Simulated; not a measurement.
BN (zinc blende, space group No. 216), the unnamed program at the PBEsol level (PAW): ε∞ = 4.63, cell volume 11.71 Å³. Infrared-active transverse modes:

| ω_TO (cm⁻¹) | oscillator strength S_xx (e²/amu) |
|---|---|
| 1045.2 | 0.5928 |

### Question
Compute the static dielectric constant.

### Answer
Each mode adds (4.921e7/V) S/ω²: 2.28. So ε0 = 6.91.

### Question
What LO frequency does the Lyddane–Sachs–Teller relation give?

### Answer
ω_LO = ω_TO √(ε0/ε∞) = 1277 cm⁻¹.

Space group F-43m (zinc blende). The cell was relaxed with PBEsol under the symmetry of its start; phonons on a q-mesh show no instability.

Potentials: the earlier of the program's two PAW sets. The files were generated under PBE; for other functionals the program regenerates the frozen cores, and for LDA and PBEsol the local potential too.
